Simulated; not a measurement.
Si₃N₄ in space group P31c (No. 159; Pearson symbol hP28) under volume change, DFT-r²SCAN with PAW potentials, shape and atoms relaxed at each volume.

```csv
V (Å³/atom),E − E(relaxed) (meV/atom),P (GPa),gap on the k-mesh (eV)
9.505,72.3,26.25,5.49
9.818,30.8,16.41,5.45
10.132,7.4,7.69,5.40
10.445,0.0,0.00,5.34
10.758,6.7,-6.75,5.27
11.072,25.8,-12.65,5.00
11.385,55.7,-17.79,4.71
```

### Question
What does a third-order Birch–Murnaghan fit give for V₀, B₀ and B′?

### Answer
V₀ = 10.45 Å³/atom, B₀ = 239 GPa, B′ = 3.3.

The first step of the workflow began from a Materials Project structure, measured or hypothetical; the Crystallography Open Database files this formula in space group No. 159, but the cells were not matched. This is the α structure; α and β (space group No. 176) are both found at ambient conditions. The r²SCAN relaxation kept the symmetry of its start; its stability against distortions is not shown here.

Potentials: the earlier of the program's two PAW sets. The files were generated under PBE; for other functionals the program regenerates the frozen cores, and for LDA and PBEsol the local potential too.
